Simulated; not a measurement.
TaRu (L1₀ or tetragonal B2, P4/mmm), a = 3.0562 Å, b = 3.0562 Å, c = 3.4240 Å, α = 90.00°, β = 90.00°, γ = 90.00°.

Relaxed with PBE.

### Question
Decompose the optical modes at the zone centre into irreducible representations, and say which are infrared and Raman allowed.

### Answer
Point group 4/mmm: Γ_opt = A2u + Eu. Infrared: A2u, Eu. Raman: none.

### Question
Assign frequencies (DFPT, PBE (plane waves, PAW)).

### Answer
A2u 139, Eu 147 cm⁻¹.

The first step of the workflow began from a Materials Project structure, measured or hypothetical; the Crystallography Open Database files this formula in space group No. 123, but the cells were not matched. Whether it is the stable phase at ambient conditions was not checked. The PBE relaxation kept the symmetry of its start; of distortions, only those at the zone centre were tested. The run is not spin-polarised. As this level gives no gap, phonon frequencies hold no LO–TO term and depend on the k-mesh and smearing (Fermi–Dirac, 0.1 eV here). Axis ratios of metals converge slowly with the k-mesh, so a and c are less sure than the volume. Spin–orbit coupling is left out wherever it is not named.

Potentials: the later of the program's two PAW sets.
